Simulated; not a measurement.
Which starts lead to the lowest ZnGa₄O₂ cell?

Method: DFT PBE, scalar-relativistic, plane waves, PAW. Each cell gets a short relaxation within its symmetry: 420 eV, a coarse mesh through Γ, smearing of 0.2 eV, at most 16 steps to 0.08 eV/Å and 0.8 GPa. No spin polarisation. Energies are free energies per atom, good to about 0.1 eV/atom between metallic cells, end volumes are rough, and groups of ends are read at 0.1 Å.

The candidates are structure types from databases with the species swapped, cells proposed by chemical analogy and random cells on Wyckoff sites, with guessed sizes.

```csv
#,made from,sites,V start (Å³/atom)
1,proposed by analogy (I-42m),Zn 2a; Ga 8i; O 4d,14.6
2,random sites (Amm2),Zn 2b; Ga 8f; O 4d,18.5
3,random sites (Amm2),"Zn 2b; Ga 4c, 2a, 2b; O 4e",17.8
4,Eu2CuTe4 cell (P-4m2),"Zn 1c; Ga 2g, 1b, 1a; O 2g",14.4
5,random sites (P6/mmm),Zn 1b; Ga 4h; O 2e,15.2
6,LiTa2S4 cell (P-3m1),"Zn 1b; Ga 2d, 2d; O 2c",13.8
7,random sites (P6/mmm),"Zn 1a; Ga 3f, 1b; O 2d",16.8
8,proposed by analogy (I4/mmm),"Zn 2a; Ga 4e, 4e; O 4e",14.6
9,random sites (Immm),"Zn 2b; Ga 2a, 4i, 2d; O 4j",16.8
10,random sites (P-6m2),"Zn 1a; Ga 3k, 1f; O 1d, 1c",15.8
11,random sites (P6/mmm),"Zn 1b; Ga 3f, 1a; O 2e",18.5
12,random sites (P6/mmm),Zn 1a; Ga 4h; O 2c,16.8
13,proposed by analogy (P-4m2),"Zn 1d; Ga 2g, 2f; O 1a, 1b",14.6
14,random sites (Pmm2),"Zn 1b; Ga 1b, 1d, 2e; O 2g",16.9
15,ZrV2Ga4 cell (I4/mmm),Zn 2a; Ga 8h; O 4d,13.7
16,Ca4P2O cell (I4/mmm),"Zn 2a; Ga 4e, 4c; O 4e",16.0
17,random sites (P-4),"Zn 1a; Ga 4h; O 1d, 1b",14.6
18,random sites (P4/mmm),"Zn 1d; Ga 2f, 2h; O 2g",15.4
19,Dy2CuO4 cell (I4/mmm),"Zn 2a; Ga 4c, 4d; O 4e",13.4
20,random sites (P4),Zn 1a; Ga 4d; O 2c,15.0
21,proposed by analogy (P-3m1),"Zn 1a; Ga 2d, 2d; O 2c",14.5
22,random sites (P4/mmm),"Zn 1b; Ga 1d, 1c, 2f; O 2g",18.0
23,random sites (P6/mmm),"Zn 1a; Ga 3f, 1b; O 2c",15.1
24,Rb2CrCl4 cell (C2/m),"Zn 2a; Ga 4e, 4i; O 4i",14.6
```

Question: Rank the ends, and say which starts fall together.

Answer: The lowest end has space group I-42m (No. 121) and 16.9 Å³/atom; only candidate 1 reaches it. 2 other ends lie within 0.1 eV/atom of it, so the top isn't resolved yet.

```tsv
#	E start (eV/atom)	E end (eV/atom)	end group	V end (Å³/atom)	finished	same end as
1	0.29	0.00	I-42m	16.9	yes	-
21	0.46	0.03	P-3m1	15.8	stopped early	-
13	0.29	0.09	P-4m2	16.3	yes	-
6	0.51	0.11	P-3m1	16.7	yes	-
2	0.87	0.16	Amm2	16.1	stopped early	-
20	4.33	0.30	P4	15.0	stopped early	-
8	0.48	0.31	I4/mmm	16.7	yes	-
3	2.29	0.32	Amm2	18.7	yes	-
17	1.58	0.39	P-4	17.3	yes	-
9	3.67	0.42	Immm	16.3	yes	-
24	1.90	0.44	C2/m	17.0	stopped early	-
4	1.16	0.45	P-4m2	16.4	yes	-
16	1.29	0.48	I4/mmm	19.5	yes	-
12	0.73	0.50	P6/mmm	18.7	yes	-
14	2.47	0.50	Pmm2	19.6	stopped early	-
19	1.32	0.50	I4/mmm	15.9	yes	-
5	0.92	0.54	P6/mmm	18.8	yes	-
11	1.33	0.55	P6/mmm	28.0	yes	-
22	1.29	0.58	P4/mmm	19.7	yes	-
15	0.86	0.68	I4/mmm	15.7	yes	-
18	2.19	0.72	P4/mmm	19.6	stopped early	-
23	5.58	0.74	P6/mmm	27.4	yes	-
7	2.37	0.89	P6/mmm	14.5	stopped early	-
10	1.81	0.90	P-6m2	20.0	yes	-
```

Energies count from the lowest end; groups are read at 0.1 Å. Cells stopped early, at the step cap or the time limit, are upper bounds. Ends are matched loosely, so a merged end can be a slightly distorted copy, and ends listed apart can be strained forms of one structure.

The runs shown took about 92 CPU minutes on Intel(R) Xeon(R) Processor @ 2.50GHz (Skylake/Cascade Lake), a shared host. Some candidate types were left out of the draw beforehand, so a known form may be missing.
